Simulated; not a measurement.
AlV2C in space group P6_3/mmc (No. 194; Al on 2c, V on 4f, C on 2a), plane-wave PAW PBEsol, all energies at zero smearing, with the estimated change up to a 700 eV cutoff added, with one set of potentials and settings (totals compare only within such a set). Cell of 8 atoms (2 Al, 4 V, 2 C): -13088.260 eV.

```csv
element,reference phase,E (eV/atom)
Al,"Fm-3m, 1 atoms in the cell",-524.5512
V,"Im-3m, 1 atoms in the cell",-2885.2974
C,"P6_3/mmc, 4 atoms in the cell",-246.6953
```

Formation energy per atom, worked out: (-13088.260 − 2×(-524.5512) − 4×(-2885.2974) − 2×(-246.6953))/8 = -0.572 eV/atom (-55 kJ per mol of atoms), at 0 K, without zero-point energy or fitted corrections.

Symmetry was held in the PBEsol relaxation; of distortions, only those at the zone centre were tested. The run is not spin-polarised. The references are the lowest solids computed at this level, not always the standard phases.

Potentials: the earlier of the program's two PAW sets. The files were generated under PBE; for other functionals the program regenerates the frozen cores, and for LDA and PBEsol the local potential too.
